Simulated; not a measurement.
Input:

Input:
```yaml
crystal:
  lattice:
    - [2.6904053127, 0.0, 0.0]
    - [-1.3452026564, 2.3299593473, 0.0]
    - [0.0, 0.0, 4.2507285445]
  atoms:
    - { symbol: Ru, position: [0.3333333333, 0.6666666667, 0.75] }
    - { symbol: Ru, position: [0.6666666667, 0.3333333333, 0.25] }
kpoints:
  mp_grid: { grid: [17, 17, 10] }
  band_path:
    path:
      - [[0.0, 0.0, 0.0], [0.5, 0.0, 0.0], [0.3333333333, 0.3333333333, 0.0], [0.0, 0.0, 0.0], [0.0, 0.0, 0.5], [0.5, 0.0, 0.5], [0.3333333333, 0.3333333333, 0.5], [0.0, 0.0, 0.5]]  # Γ-M-K-Γ-A-L-H-A
      - [[0.5, 0.0, 0.5], [0.5, 0.0, 0.0]]  # L-M
      - [[0.3333333333, 0.3333333333, 0.5], [0.3333333333, 0.3333333333, 0.0]]  # H-K
    npoints: 12
basis: { xc_grid: 2 }
hamiltonian:
  xc: pbesol
  pseudopotentials: { kind: paw }
scf:
  n_extra_bands: 8
  convergence: { dr2_threshold: 0.0000000001 }
  occupations: { method: gaussian, width: 0.1 }
checkpoint: { write: metal.run }
output:
  forces: true
  stress: true
  eigenvalues: true
  cutoff_correction: 700 eV
  dos:
    e_range: [-15.0, 12.0]
    de: 0.05
    nscf_kmesh: { grid: [26, 26, 15] }
    projected: { site_lists: { cell: [Ru] } }
```

Output (shortened):

```
Pseudopotential: Ru, paw, valence charge 16
Functional definition: PBEsol
Crystal: 2 atoms, lattice volume = 26.646 Å³
Basis set: ecut = 420 eV, 537 PW (Γ), exchange–correlation on 36×36×60 points (8 copies of the dense FFT grid, shifted against one another)
Bands: 24, of which v1, the nominal top of the filled ones, is band 16 counted from 1 (15 counted from 0)
Symmetry: 24 space group operations
Space group: P63/mmc (ITA 194), of the structure as read, at distance tolerance 3.0e-5 Å
k-points: 198 of 2890
SCF iter   1: F=—  HF=-11633.011969 eV  |F-HF|=—  |Δ(HF+E_count)|=         —  Δρ=1.11e-2  dr2=2.10e-2  ethr=1.77e-3  ⟨swp⟩=5.0  Hψ=21151  notcnv=0  defer=32
preconditioner: auto → none
SCF iter   2: F=—  HF=-11633.008207 eV  |F-HF|=—  |Δ(HF+E_count)|=   3.76e-3  Δρ=5.84e-3  dr2=5.57e-3  ethr=6.55e-5  ⟨swp⟩=2.1  Hψ=6980  notcnv=0  defer=45
SCF iter   3: F=—  HF=-11633.007052 eV  |F-HF|=—  |Δ(HF+E_count)|=   1.15e-3  Δρ=3.72e-4  dr2=1.47e-5  ethr=1.74e-5  ⟨swp⟩=2.1  Hψ=5806  notcnv=0  defer=45
SCF iter   4: F=—  HF=-11633.007036 eV  |F-HF|=—  |Δ(HF+E_count)|=   1.55e-5  Δρ=8.97e-5  dr2=1.40e-6  ethr=4.61e-8  ⟨swp⟩=2.0  Hψ=7341  notcnv=0  defer=45
SCF iter   5: F=—  HF=-11633.007036 eV  |F-HF|=—  |Δ(HF+E_count)|=   5.42e-8  Δρ=1.70e-5  dr2=3.56e-8  ethr=4.36e-9  ⟨swp⟩=2.1  Hψ=6575  notcnv=0  defer=45
SCF iter   6: F=—  HF=-11633.007036 eV  |F-HF|=—  |Δ(HF+E_count)|=   1.55e-8  Δρ=3.77e-6  dr2=1.68e-9  ethr=1.11e-10  ⟨swp⟩=2.1  Hψ=7163  notcnv=0  defer=45
SCF iter   7: F=-11633.007036 eV  HF=-11633.007036 eV  |F-HF|=7.28e-12  |Δ(HF+E_count)|=  1.04e-10  Δρ=4.71e-7  dr2=2.15e-11  ethr=1.00e-12  ⟨swp⟩=7.5  Hψ=20470  notcnv=0
SCF 1 converged in 7 iterations: F = -11633.007036 eV  dr2 = 2.15e-11
NSCF: frozen V_eff on 111 k-points
NSCF: frozen V_eff on 560 k-points
SCF converged after 7 iterations
Free energy (F): -11633.007036 eV
Harris-Foulkes:  -11633.007036 eV  (|F-HF|=7.28e-12)
Internal energy: -11632.995829 eV  (E = F + TS)
E sigma→0 (E₀):  -11633.001432 eV
Entropy (-TS):   -0.011208 eV (-5.604 meV/atom)
Estimated correction to a cutoff of 700 eV: -0.003706 eV
Fermi energy:    23.945424 eV
--- Per-component energies (eV) ---
  E_band       = -94.516434
  E_kinetic    = 1029.421619
  E_local      = -2476.657542  (includes V_loc(G=0)·N_el)
  E_nonlocal   = 689.290058
  E_hartree    = 793.180835
  E_xc         = -379.656789
  E_vxc        = -478.307398  (∫ρ·V_xc dr)
  E_paw        = -6798.759700  (= ΣΔE_a)
  E_vpaw       = -444.624587  (= ΣTr[D̂ρ^β])
  E_aug_tail   = -0.000439  (compensation charges beyond the density's cutoff)
  E_ewald      = -4490.320463
  E_core_change = 0.506592  (= ΣΔE_core)
  E_smearing   = -0.011208  (= −TS)
  E_closure    =  0.000000  (closes the sum)
  Σ components = -11633.007036   (vs F -11633.007036, Δ=0.00e0)
  [band-id]    e_kinetic+e_local+e_nonlocal+2·e_hartree+e_vxc+e_vpaw+e_augmentation_tail = -94.516617   (vs E_band -94.516434, Δ=-1.83e-4)
--- Forces (eV/Å), atoms counted from 1 ---
  atom   1  Ru     0.00000000     0.00000000     0.00000000
  atom   2  Ru     0.00000000     0.00000000     0.00000000
  max |Σ_I F_I| component: 0.00e0 eV/Å
--- Stress (GPa, compression-positive) ---
       -0.006598       0.000000       0.000000
        0.000000      -0.006598       0.000000
        0.000000       0.000000      -0.006594
  P = ⅓ Tr σ = -0.0066 GPa (-0.066 kbar)
--- Band table (eV; the first three rows and the last of 198) ---
  k-point 0: bands = ["-49.1845", "-48.9597", "-19.7298", "-18.7335", "-18.7335", "-18.5504", "-18.5504", "-18.4985", "15.7545", "17.5303", "21.2340", "21.2340", "21.4381", "21.9454", "21.9454", "22.4811", "22.4811", "25.1532", "25.1532", "25.2020", …
  k-point 1: bands = ["-49.1791", "-48.9652", "-19.7011", "-18.7290", "-18.7290", "-18.5549", "-18.5549", "-18.5302", "15.8695", "17.5696", "21.1624", "21.1624", "21.3795", "21.8756", "21.8756", "22.6447", "22.6447", "24.8199", "25.1619", "25.1619", …
  k-point 2: bands = ["-49.1634", "-48.9815", "-19.6174", "-18.7161", "-18.7161", "-18.6217", "-18.5680", "-18.5680", "16.2009", "17.6752", "21.0366", "21.0366", "21.2236", "21.6939", "21.6939", "23.0372", "23.0372", "23.8884", "25.1559", "25.1559", …
  k-point 197: bands = ["-48.9436", "-48.9436", "-19.4817", "-19.4817", "-19.1802", "-19.1802", "-18.7122", "-18.7122", "18.9870", "18.9870", "19.7473", "19.7473", "21.1140", "21.1140", "22.7298", "22.7298", "25.2192", "25.2192", "32.1617", "32.1617", …
```

Cost: around 25 core-seconds (rough) on shared cores.

Space group P6_3/mmc (hcp (Mg type)). The cell was relaxed with PBEsol under the symmetry of its start. The run is not spin-polarised. Spin–orbit coupling is left out wherever it is not named.

Potentials: the later of the program's two PAW sets.

The program is a plane-wave DFT code.
